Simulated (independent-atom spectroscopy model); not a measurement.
Angle-resolved photoemission from 0.67 nm GaN on SiO₂

Calculated: angle-resolved photoelectron peak ratio of a uniform film on a substrate, with effective attenuation lengths from TPP-2M inelastic mean free paths (nominal band gaps) corrected for elastic scattering by the single-scattering albedo, Dirac-Hartree-Slater cross sections, magic-angle geometry in the dipole approximation. Angles are from the surface normal. Film GaN (6.15 g/cm³) on SiO₂ (2.2 g/cm³), photon energy 9251.7 eV, peaks Ga 2s (film) and Si 1s (substrate).

Attenuation lengths: 9.61 nm for the film peak in the film, 9.03 nm for the substrate peak in the film and 15.2 nm in the substrate.

The ratio is R = R∞·[1 − exp(−d/(L_f cos θ))]/exp(−d/(L_s cos θ)), with L_f and L_s the first two lengths and R∞ = 1.521 the ratio of the bulk signals, which holds the third.

| emission angle (°) | film/substrate ratio |
| --- | --- |
| 0 | 0.110 |
| 10 | 0.112 |
| 20 | 0.118 |
| 30 | 0.128 |
| 40 | 0.146 |
| 45 | 0.159 |
| 50 | 0.176 |
| 55 | 0.198 |
